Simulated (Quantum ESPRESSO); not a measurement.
```xyz
10
Lattice="0.0000 4.1442 4.1442 4.1442 0.0000 4.1442 4.1442 4.1442 0.0000" Properties=species:S:1:pos:R:3 pbc="T T T"
Ba     2.0721     2.0721     2.0721
Ba     6.2163     6.2163     6.2163
Sc     4.1442     4.1442     4.1442
Nb     0.0000     0.0000     0.0000
O      2.0209     4.1442     4.1442
O      6.2675     4.1442     4.1442
O      4.1442     2.0209     4.1442
O      4.1442     6.2675     4.1442
O      4.1442     4.1442     2.0209
O      4.1442     4.1442     6.2675
```
Geometry: a computed entry of the Materials Project; it was not checked against measured cells. It is Ba2ScNbO6 in Fm-3m; whether this form has been observed was not checked. Stability against distortions was not tested. Forces on the atoms reach 0.32 eV/Å at this level. The run has no spin polarisation.

With PBE (a modified build of Quantum ESPRESSO; gradients by PAW reconstruction on its ground state; JTH PAW datasets, 22.5 Ha):

| quantity | PBE |
|---|---|
| Vzz O (a.u.) | 0.015 |

Cores are frozen.

Problem. What does the LDA, on its own JTH datasets and the same geometry, give?

Solution. 
```csv
quantity,LDA,LDA − PBE
Vzz O (a.u.),-0.014,-0.030
```

As single numbers, gradients under 0.02 a.u. lie near what cutoff and mesh leave (some 0.003 a.u. in our sweeps).
